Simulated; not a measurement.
PbI2:
```cif
data_I2Pb
_chemical_formula_sum 'Pb1 I2'
_space_group_name_H-M_alt 'P-3m1'
_space_group_IT_number 164
_space_group_name_Hall '-P 3 2"'
_cell_length_a 4.55941
_cell_length_b 4.55941
_cell_length_c 6.97132
_cell_angle_alpha 90.000
_cell_angle_beta 90.000
_cell_angle_gamma 120.000
loop_
_atom_site_label
_atom_site_type_symbol
_atom_site_symmetry_multiplicity
_atom_site_Wyckoff_symbol
_atom_site_fract_x
_atom_site_fract_y
_atom_site_fract_z
_atom_site_occupancy
Pb1 Pb 1 a 0.00000 0.00000 0.00000 1
I1 I 2 d 0.33333 0.66667 0.27092 1
```

Relaxed at zero pressure with the unnamed program at the PBE+D3(BJ) level (PAW).

Q: The volume is raised by 9 % and shape and atoms relax at that volume. What pressure results, and how do the axes share the change?

A: -0.8 GPa; a 1.6 %, b 1.6 %, c 5.5 %; the energy rises by 10 meV/atom.

Q: The gap sampled on the k-mesh is 2.18 eV before. And after?

A: 2.38 eV.

Q: Give the new structure.

A: 
Space group P-3m1 (No. 164); a = 4.634 Å, b = 4.634 Å, c = 7.355 Å, α = 90.00°, β = 90.00°, γ = 120.00°

```
atom  site  symmetry       x       y       z
----  ----  --------  ------  ------  ------
Pb      1a      -3m.  0.0000  0.0000  0.0000
I       2d       3m.  0.3333  0.6667  0.2548
```

The phase is kept; no other phase was compared at this pressure.

The PBE+D3(BJ) relaxation kept the symmetry of its start; of distortions, only those at the zone centre were tested. Spin–orbit coupling is left out wherever it is not named.

Potentials: the later of the program's two PAW sets.
